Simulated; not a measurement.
SiO$_{2}$, seifertite (α-PbO$_{2}$ type, space group Pbcn)

```
CELL_PARAMETERS angstrom
      4.08149     0.00000     0.00000
      0.00000     5.04073     0.00000
      0.00000     0.00000     4.49591
ATOMIC_POSITIONS crystal
  Si 0.00000 0.65209 0.25000
  Si 0.50000 0.84791 0.75000
  Si 0.50000 0.15209 0.25000
  Si 0.00000 0.34791 0.75000
  O  0.76842 0.38285 0.08016
  O  0.73158 0.11715 0.58016
  O  0.73158 0.88285 0.08016
  O  0.76842 0.61715 0.58016
  O  0.23158 0.61715 0.91984
  O  0.26842 0.88285 0.41984
  O  0.26842 0.11715 0.91984
  O  0.23158 0.38285 0.41984
```

A phonon eigenvector at Γ is frozen into this cell: atom i moves by Q times the vector below, so Q is the largest atomic displacement, in Å. The cell is held.

```json
[
 {"atom": "Si1", "x": "0.060", "y": "0.000", "z": "0.163"},
 {"atom": "Si2", "x": "0.060", "y": "0.000", "z": "-0.163"},
 {"atom": "Si3", "x": "-0.060", "y": "0.000", "z": "0.163"},
 {"atom": "Si4", "x": "-0.060", "y": "0.000", "z": "-0.163"},
 {"atom": "O5", "x": "0.521", "y": "0.664", "z": "0.536"},
 {"atom": "O6", "x": "0.521", "y": "0.664", "z": "-0.536"},
 {"atom": "O7", "x": "-0.521", "y": "0.664", "z": "0.536"},
 {"atom": "O8", "x": "-0.521", "y": "0.664", "z": "-0.536"},
 {"atom": "O9", "x": "-0.521", "y": "-0.664", "z": "-0.536"},
 {"atom": "O10", "x": "-0.521", "y": "-0.664", "z": "0.536"},
 {"atom": "O11", "x": "0.521", "y": "-0.664", "z": "-0.536"},
 {"atom": "O12", "x": "0.521", "y": "-0.664", "z": "0.536"}
]
```

The numbers are results of PBEsol (plane waves to 420 eV, PAW, scalar-relativistic), not measurements. k mesh 7×5×6 (Γ-centred), Fermi-Dirac smearing 0.05 eV. Energies are smeared free energies. SiO2 was placed on the given prototype; the result is seifertite, a known high-pressure phase, here at zero pressure; other forms of SiO2, among them quartz, cristobalite and stishovite, have other space groups. SiO2 was relaxed with its symmetry unable to fall. The relaxation of SiO2 began in Pca2_1 and ended in this group. ΔE is measured from the undisplaced structure.

```csv
Q (Å),ΔE (meV/cell)
-0.1000,861
-0.0833,597
-0.0667,382
-0.0500,withheld
-0.0333,95
-0.0167,24
0.0000,0
0.0167,24
0.0333,95
0.0500,withheld
0.0667,382
0.0833,597
0.1000,861
```

Problem. Fit an even polynomial form (powers 2, 4) to the given rows and predict ΔE at Q = -0.0500.

Solution. Least squares on the 11 given rows: ΔE = (85750)·Q² + (36380)·Q⁴, in meV/cell with Q in Å; root-mean-square residual 0.2 meV/cell. At -0.0500 the fit gives 215 meV/cell; the calculation gives 215 meV/cell, the same to the digits shown. The quadratic term alone would give 214 meV/cell.

(A displaced cell: forces are minus the slopes of the energy, force constants its curvatures, and phonons follow from these.)
